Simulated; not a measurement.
A run. Input:

Input:
```yaml
crystal:
  lattice:
    - [5.1849399256, 0.0, 0.0]
    - [0.0, 3.6495966678, 0.0]
    - [-1.1966187556, 0.0, 9.1700095232]
  atoms:
    - { symbol: Zr, position: [0.2847636684, 0.75, 0.6507834299] }
    - { symbol: Zr, position: [0.7152363316, 0.25, 0.3492165701] }
    - { symbol: S, position: [0.8743032569, 0.75, 0.1776818716] }
    - { symbol: S, position: [0.1256967431, 0.25, 0.8223181284] }
    - { symbol: S, position: [0.2377564225, 0.25, 0.4472561878] }
    - { symbol: S, position: [0.7622435775, 0.75, 0.5527438122] }
    - { symbol: S, position: [0.5241804344, 0.25, 0.8216697551] }
    - { symbol: S, position: [0.4758195656, 0.75, 0.1783302449] }
kpoints:
  mp_grid: { grid: [6, 8, 3] }
  band_path:
    path:
      - [[0.0, 0.0, 0.0], [0.0, 0.5, 0.0], [0.0, 0.5, 0.5], [0.0, 0.0, 0.5], [0.0, 0.0, 0.0], [-0.5, 0.0, 0.5], [-0.5, 0.5, 0.5], [0.0, 0.5, 0.0], [-0.5, 0.5, 0.0], [-0.5, 0.0, 0.0], [0.0, 0.0, 0.0]]  # Γ-Z-D-B-Γ-A-E-Z-C_2-Y_2-Γ
      - [VBM, CBM]
    npoints: 11
hamiltonian:
  xc: r2scan
  pseudopotentials: { kind: paw }
scf:
  n_extra_bands: 16
  convergence: { dr2_threshold: 0.0000000001 }
  occupations: { method: fixed }
checkpoint: { write: static.run }
output:
  forces: true
  stress: true
  eigenvalues: true
  cutoff_correction: 700 eV
  dos:
    e_range: [-15.0, 12.0]
    de: 0.05
    nscf_kmesh: { grid: [8, 12, 5] }
    projected: { site_lists: { cell: [S, Zr] } }
```

Output (shortened):

```
Pseudopotential: Zr, paw, valence charge 12
Pseudopotential: S, paw, valence charge 6
Functional definition: r2SCAN
Crystal: 8 atoms, lattice volume = 173.524 Å³
Basis set: ecut = 500 eV, 4437 PW (Γ), exchange–correlation on 160×108×288 points (64 copies of the dense FFT grid, shifted against one another)
Bands: 46, of which v1, the nominal top of the filled ones, is band 30 counted from 1 (29 counted from 0)
Symmetry: 4 space group operations
Space group: P21/m (ITA 11), of the structure as read, at distance tolerance 5.6e-5 Å
k-points: 50 of 144
SCF iter   1: F=—  HF=-13836.187570 eV  |F-HF|=—  |Δ(HF+E_count)|=         —  Δρ=8.06e-3  dr2=1.57e-1  dr2_τ=1.05e-1  ethr=1.77e-3  ⟨swp⟩=5.0  Hψ=8453  notcnv=0  defer=676
preconditioner: auto → Resta (q_TF=auto, 2.286 Å⁻¹)
SCF iter   2: F=—  HF=-13836.310167 eV  |F-HF|=—  |Δ(HF+E_count)|=   1.23e-1  Δρ=4.25e-3  dr2=2.31e-2  dr2_τ=2.73e-3  ethr=2.61e-4  ⟨swp⟩=3.1  Hψ=4258  notcnv=0  defer=700
SCF iter   3: F=—  HF=-13836.314071 eV  |F-HF|=—  |Δ(HF+E_count)|=   3.90e-3  Δρ=1.33e-3  dr2=1.94e-3  dr2_τ=1.44e-4  ethr=3.85e-5  ⟨swp⟩=2.7  Hψ=3153  notcnv=0  defer=700
SCF iter   4: F=—  HF=-13836.314957 eV  |F-HF|=—  |Δ(HF+E_count)|=   8.86e-4  Δρ=2.67e-4  dr2=2.30e-4  dr2_τ=1.88e-5  ethr=3.23e-6  ⟨swp⟩=2.5  Hψ=3186  notcnv=0  defer=700
SCF iter   5: F=—  HF=-13836.314977 eV  |F-HF|=—  |Δ(HF+E_count)|=   2.01e-5  Δρ=7.51e-5  dr2=1.32e-5  dr2_τ=8.49e-7  ethr=3.83e-7  ⟨swp⟩=2.0  Hψ=2565  notcnv=0  defer=575
SCF iter   6: F=—  HF=-13836.314987 eV  |F-HF|=—  |Δ(HF+E_count)|=   1.01e-5  Δρ=2.17e-5  dr2=1.08e-6  dr2_τ=7.12e-8  ethr=2.20e-8  ⟨swp⟩=2.0  Hψ=2903  notcnv=0  defer=472
SCF iter   7: F=—  HF=-13836.315084 eV  |F-HF|=—  |Δ(HF+E_count)|=   9.66e-5  Δρ=5.02e-6  dr2=4.46e-8  dr2_τ=3.18e-9  ethr=1.80e-9  ⟨swp⟩=2.7  Hψ=3705  notcnv=0  defer=472
SCF iter   8: F=—  HF=-13836.315084 eV  |F-HF|=—  |Δ(HF+E_count)|=   3.60e-8  Δρ=9.11e-7  dr2=2.12e-9  dr2_τ=1.35e-10  ethr=7.43e-11  ⟨swp⟩=2.0  Hψ=2750  notcnv=0  defer=472
SCF iter   9: F=-13836.315084 eV  HF=-13836.315084 eV  |F-HF|=7.28e-12  |Δ(HF+E_count)|=   1.14e-9  Δρ=2.02e-7  dr2=9.87e-11  dr2_τ=8.85e-12  ethr=1.00e-12  ⟨swp⟩=12.7  Hψ=15362  notcnv=0
SCF 1 converged in 9 iterations: F = -13836.315084 eV  dr2 = 9.87e-11
NSCF: frozen V_eff on 80 k-points
NSCF: frozen V_eff on 80 k-points
NSCF: frozen V_eff on 80 k-points
NSCF: frozen V_eff on 80 k-points
NSCF: frozen V_eff on 46 k-points
NSCF: frozen V_eff on 14 k-points
NSCF: frozen V_eff on 27 k-points
NSCF: frozen V_eff on 12 k-points
NSCF: frozen V_eff on 20 k-points
NSCF: frozen V_eff on 5 k-points
NSCF: frozen V_eff on 13 k-points
NSCF: frozen V_eff on 5 k-points
NSCF: frozen V_eff on 13 k-points
NSCF: frozen V_eff on 5 k-points
NSCF: frozen V_eff on 13 k-points
NSCF: frozen V_eff on 5 k-points
NSCF: frozen V_eff on 123 k-points
NSCF: frozen V_eff on 147 k-points
SCF converged after 9 iterations
Free energy (F): -13836.315084 eV
Harris-Foulkes:  -13836.315084 eV  (|F-HF|=7.28e-12)
Internal energy: -13836.315084 eV  (E = F + TS)
E sigma→0 (E₀):  -13836.315084 eV
Estimated correction to a cutoff of 700 eV: -0.011333 eV
Fermi energy:    6.649040 eV
--- Per-component energies (eV) ---
  E_band       = -368.781931
  E_kinetic    = 1305.241738
  E_local      = -3203.015477  (includes V_loc(G=0)·N_el)
  E_nonlocal   = 325.332021
  E_hartree    = 1166.986041
  E_xc         = -864.052212
  E_vxc        = -991.686232  (∫ρ·V_xc dr)
  E_paw        = -9597.104566  (= ΣΔE_a)
  E_vpaw       = -189.958615  (= ΣTr[D̂ρ^β])
  E_aug_tail   = 0.000024  (compensation charges beyond the density's cutoff)
  E_vtau       = 51.332336  (kinetic-family band-sum trace: ∫τ·v_τ [+ j·A + Jᵃ·Aᵃ] dr)
  E_ewald      = -2968.714569
  E_core_change = -0.988084  (= ΣΔE_core)
  E_smearing   =  0.000000  (= −TS)
  E_closure    = 0.000000  (closes the sum)
  Σ components = -13836.315084   (vs F -13836.315084, Δ=0.00e0)
  [band-id]    e_kinetic+e_local+e_nonlocal+2·e_hartree+e_vxc+e_vpaw+e_augmentation_tail+e_vtau = -368.782123   (vs E_band -368.781931, Δ=-1.92e-4)
--- Forces (eV/Å), atoms counted from 1 ---
  atom   1  Zr    -0.00026214     0.00000000    -0.00062245
  atom   2  Zr     0.00026214     0.00000000     0.00062245
  atom   3  S      0.00000611     0.00000000     0.00009815
  atom   4  S     -0.00000611     0.00000000    -0.00009815
  atom   5  S      0.00024559     0.00000000    -0.00092859
  atom   6  S     -0.00024559     0.00000000     0.00092859
  atom   7  S      0.00025959     0.00000000     0.00017699
  atom   8  S     -0.00025959     0.00000000    -0.00017699
  max |Σ_I F_I| component: 1.08e-19 eV/Å
--- Stress (GPa, compression-positive) ---
       -0.000781       0.000000      -0.000142
        0.000000       0.005116       0.000000
       -0.000142       0.000000       0.001159
  P = ⅓ Tr σ = 0.0018 GPa (0.018 kbar)
--- Band table (eV; the first three rows and the last of 50) ---
  k-point 0: bands = ["-43.6260", "-43.6228", "-21.0793", "-21.0368", "-20.9253", "-20.9146", "-20.8635", "-20.8355", "-8.8715", "-8.6503", "-6.1573", "-5.0399", "-3.6896", "-3.6707", "0.9872", "1.2745", "2.1082", "2.3682", "2.4049", "3.0656", "3.1956", …
  k-point 1: bands = ["-43.6260", "-43.6228", "-21.0791", "-21.0369", "-20.9253", "-20.9146", "-20.8635", "-20.8355", "-8.8240", "-8.7046", "-6.1459", "-5.0399", "-3.6920", "-3.6683", "1.0775", "1.2839", "1.5707", "2.3933", "2.9267", "3.0813", "3.1716", …
  k-point 2: bands = ["-43.6242", "-43.6213", "-21.0700", "-21.0333", "-20.9555", "-20.9485", "-20.8591", "-20.8332", "-8.8092", "-8.6158", "-6.1139", "-5.0388", "-3.6601", "-3.6430", "1.0753", "1.2400", "2.2322", "2.3441", "2.4890", "2.9602", "3.2046", …
  k-point 49: bands = ["-43.6130", "-43.6130", "-21.1436", "-21.1436", "-21.0040", "-21.0040", "-20.8332", "-20.8332", "-8.3225", "-8.3225", "-5.2395", "-5.2395", "-4.2153", "-4.2153", "1.6658", "1.6658", "2.8854", "2.8854", "3.3583", "3.3583", "3.5154", …
```

Cost: about 5 core-minutes (a rough figure) on shared cores.

Space group P2_1/m. The first step of the workflow began from a Materials Project structure, measured or hypothetical; the Crystallography Open Database copy checked does not list it. Its standing as an ambient phase is unchecked. The r²SCAN relaxation kept the symmetry of its start; whether a distortion lowers the energy is not shown. No spin polarisation was allowed. A crystal of weakly bound layers computed without a dispersion correction: the cell and the soft elastic constants depend strongly on that. Scalar-relativistic: spin–orbit coupling is off unless named, which matters more the heavier the elements.

Potentials: the later of the program's two PAW sets.

The program is a plane-wave DFT code.
